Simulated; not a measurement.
## How well does gap foretell decay constant k?

Computed values for 9 crystals follow; one value of decay constant k is withheld.

Where the numbers come from (unnamed code with an older set of its potentials): gap, decay constant k: r²SCAN, complex band structure, on cells taken as filed or relaxed beforehand.

Whether these are the forms stable at ambient conditions was not checked: RbCaH3 (cubic perovskite); KMgH3 (cubic perovskite). Cells under pressure at the level used (negative: too large): sapphire −7 GPa. Spin–orbit coupling is left out unless named; no shift is given for RbCaH3 (cubic perovskite), KTaO3, CsCaF3, SrTiO3, BaZrO3.

| crystal | gap on the mesh (eV) | k at mid-gap (1/Å) |
|---|---|---|
| RbCaH3 (cubic perovskite) | 3.77 | [?] |
| KTaO3 (cubic perovskite) | 2.63 | 0.287 |
| CsCaF3 (cubic perovskite) | 8.03 | 0.487 |
| SrTiO3 (cubic perovskite) | 2.26 | 0.295 |
| KZnF3 (cubic perovskite) | 4.63 | 0.440 |
| KMgH3 (cubic perovskite) | 3.31 | 0.338 |
| BaZrO3 (cubic perovskite) | 3.72 | 0.295 |
| KMgF3 (cubic perovskite) | 8.32 | 0.557 |
| sapphire (α-Al2O3) | 6.76 | 0.394 |

Problem. Use the 8 complete rows to fit a straight line of ln(decay constant k) on ln(gap), then estimate decay constant k for RbCaH3 (cubic perovskite).

Solution. Logarithms (x, y): KTaO3 (0.967, −1.248); CsCaF3 (2.083, −0.719); SrTiO3 (0.815, −1.221); KZnF3 (1.533, −0.821); KMgH3 (cubic perovskite) (1.197, −1.085); BaZrO3 (1.314, −1.221); KMgF3 (2.119, −0.585); sapphire (1.911, −0.931). Means: x̄ = 1.492, ȳ = −0.979. Sums of products about the means: Sxx = 1.772, Sxy = 0.8067. Slope k = 0.8067/1.772 = 0.455; intercept c = −0.979 − (0.455) × 1.492 = −1.658; r² = 0.81. For RbCaH3 (cubic perovskite), x = 1.327, so y = −1.658 + (0.455) × 1.327 = −1.054 and decay constant k = e^(−1.054) = 0.349 1/Å.

Check against the run. The calculation gives 0.336 1/Å, 4 % below the estimate. The fitted rows scatter by 12 % (standard error of the fit), so this miss is within the scatter, in the logarithm; the row farthest from the line is BaZrO3. The usual reason for the trend: in a two-band picture k at mid-gap grows as the square root of gap times mass. The line is a summary of these rows, no law.

k is the slowest decay at mid-gap among the planes computed for each crystal, and the gap is the functional's own. Where several phases of a formula are at hand, those over 0.1 eV/atom above the lowest were not drawn (by r²SCAN where it compared them, else by the largest value; a layered or molecular lowest phase counts only with a dispersion term); other phases could lie lower still. Crystals of Pb, Bi, Tl or Hg, those whose gap spin–orbit coupling moves by over 0.3 eV, and those of Te, I or Sb with no such test at hand were not drawn. The rows are a sample with a lean to familiar crystals, kept because the fitted rows follow a line with r² over 0.75 in the expected sense, which many samples do not; the withheld row is never an end of the range. Limits of the draw: gap over 1 eV, no layered crystals, primitive or conventional cells alone; no unfamiliar magnets. The cubic perovskites are held in their ideal cubic form, which for SrTiO3 is the room-temperature phase and gives way to tilted octahedra on cooling. As a rule kept out of such tables: 4f compounds, open-shell compounds run without a Hubbard term, cells found unstable in the tests at hand, cells close to a higher symmetry, and runs set to a pressure or over 12 % in volume from the crystal's fullest run.
